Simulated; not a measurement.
**TePt: computed property card**

TePt:
```
TePt
1.0
    3.39187     0.00000     0.00000
    0.00000     3.39187     0.00000
    0.00000     0.00000     3.39187
Pt Te
1 1
Direct
  0.00000   0.00000   0.00000
  0.50000   0.50000   0.50000
```

Space group Pm-3m (No. 221), CsCl type; conventional cell a = b = c = 3.392 Å, α = β = γ = 90.00°.

Method: PBEsol in a plane-wave PAW code. Geometry: relaxed at this level of theory. Other levels are named where they apply.

### Cell and energy

| Item | Value |
|---|---|
| Volume per atom | 19.51 Å³ |
| Density | 13.73 g/cm³ |
| Formation energy from the elements (no fitted shifts) | 0.14 eV/atom |

### Electronic structure

| Property | Result |
|---|---|
| Electronic character | metallic (no gap) |
| Density of states at the Fermi level | 0.41 states/eV per atom (mean over ±0.08 eV) |
| Gap with spin–orbit coupling | none (metallic) |

### Mechanics

| Item | Result |
|---|---|
| Bulk modulus (Birch–Murnaghan fit) | 147 GPa |
| Pressure derivative B′ | 5.2 |
| Elastic constants (relaxed ions, GPa) | C11 = 149, C12 = 148, C44 = 43.3 |
| Mechanical stability | marginal (the smallest eigenvalue of C is near zero) |

### Phonons

| Item | Value |
|---|---|
| Highest zone-centre frequency | 42 cm^-1 |
| Zone-centre stability | no imaginary mode at Γ |

The start of the workflow was typed in or built on a structure type; neither database checked (COD, Materials Project) lists it. COD files the formula under space group No. 166, 194. Its standing as an ambient phase is unchecked. The PBEsol relaxation kept the symmetry of its start. The run is not spin-polarised. As this level gives no gap, shear constants depend on the k-mesh and smearing (Fermi–Dirac, 0.1 eV here). As this level gives no gap, phonon frequencies hold no LO–TO term and depend on the k-mesh and smearing (Fermi–Dirac, 0.1 eV here). The references are the lowest solids computed at this level, not always the standard phases. Scalar-relativistic: spin–orbit coupling is off unless named, which matters more the heavier the elements.

Potentials: the earlier of the program's two PAW sets. The files were generated under PBE; for other functionals the program regenerates the frozen cores, and for LDA and PBEsol the local potential too.
